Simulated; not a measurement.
## RaH3 in the BiF3-type structure

The computed numbers are results of PBEsol, scalar-relativistic (no spin polarisation) in a plane-wave PAW code at 600 eV, 10×10×10 k-mesh, Gaussian smearing of 0.05 eV; PAW files: the program's generated set soft_2.

```xyz
4
Lattice="0.0000 3.0859 3.0859 3.0859 0.0000 3.0859 3.0859 3.0859 0.0000" Properties=species:S:1:pos:R:3 pbc="T T T"
Ra    0.0000    0.0000    0.0000
H     3.0859    3.0859    3.0859
H     1.5430    1.5430    1.5430
H     4.6289    4.6289    4.6289
```

The cell came from substitution into a structure type; whether the compound takes it is for experiment to say.

The run above is the reference. The same cell was run again with other input settings; several of them aren't fit for production, so the rows show the settings' effect and aren't properties of the material.

| keys changed | outcome | ΔE (meV/atom) | P (GPa) | gap on the mesh (eV) | cell moment (μB) | largest force component (eV/Å) | SCF iterations | rough core-seconds | new warnings |
| --- | --- | --- | --- | --- | --- | --- | --- | --- | --- |
| none (reference) | converged | 0.0 | 0.0 | metal | – | 0.000 | – | – | – |
| scf.mixing.algorithm: "broyden"; scf.mixing.beta: 0.2; scf.mixing.ndim: 16 | converged | 0.0 | 0.0 | metal | – | 0.000 | 10 | 14 | – |
| accuracy: "high"; basis.xc_grid: 1 | converged | 0.0 | 0.0 | metal | – | 0.000 | 8 | 10 | – |

ΔE is the energy with the smearing extrapolated to zero. It is left out where the change alters the Hamiltonian or the spin treatment. The varied runs start from atomic densities (corrected by the program's trained start where that serves), with the default search for lower states unless a row changes it.

(1) What happens with these changes: hamiltonian.pseudopotentials: {"kind": "nc", "accuracy": "standard"}?

Answer:

(1) outcome refused, SCF iterations 0, rough core-seconds 0.1.

2 further runs (cut off, refused for memory, with changed atoms or starts, or in doubt) are left out.

Of the reference: Scalar-relativistic only: spin–orbit splittings of the heavy atoms' levels are missing. The cell is a metal with an odd number of electrons, and spin polarisation wasn't tried.

Hardware for the timed runs behind this: 4 threads of Arm Neoverse N1. The hosts were shared with other jobs. The program was a development build.
